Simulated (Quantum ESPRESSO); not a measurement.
**Electric field gradients in CsGeI$_{3}$**

```yaml
crystal:
  lattice:
    - [4.33460, -4.51333, 0.00000]
    - [4.33460, 4.51333, 0.00000]
    - [-0.21472, 0.00000, 5.98478]
  atoms:
    - { symbol: Cs, position: [0.08465, 0.08465, 0.41624] }
    - { symbol: Ge, position: [0.62905, 0.62905, 0.88353] }
    - { symbol: I, position: [0.57020, 0.57020, 0.40799] }
    - { symbol: I, position: [0.07120, 0.62090, 0.90212] }
    - { symbol: I, position: [0.62090, 0.07120, 0.90212] }
```
The cell comes from the Materials Project (a computed structure). It is CsGeI3 in Cm; whether this form has been observed was not checked. Stability against distortions was not tested.

Computed: field gradients by a PBE PAW density (pw.x of a modified build of Quantum ESPRESSO, JTH datasets) with the all-electron reconstruction of Petrilli and co-workers, 20 Ha, k-mesh 4×4×4 through Γ.

```
site             site symmetry  Vzz (10²¹ V/m²)   η_Q    ∣C_Q∣ (MHz)
---------------  -------------  ---------------  ----  -------------
Cs (atom 1)                  m            -0.44  0.40  0.036 (¹³³Cs)
Ge (atom 2)                  m            -1.99  0.76    9.44 (⁷³Ge)
I1 (atom 3)                  m            41.74  0.14     702 (¹²⁷I)
I2 (atoms 4, 5)              1            46.84  0.01     788 (¹²⁷I)
```

Quadrupole moments taken as inputs (sizes, barn, from the tables of PySCF and pymatgen): ¹³³Cs 0.00343, ⁷³Ge 0.196, ¹²⁷I 0.696.

Principal values are ordered |Vxx| ≤ |Vyy| ≤ |Vzz|, η = (Vxx − Vyy)/Vzz, and C_Q = eQVzz/h is given by its size. Cores are frozen. Cs, Ge, I had no test against all-electron runs. Spin–orbit coupling is left out, a limit on Cs, I. The structure is static (0 K, no zero-point motion).
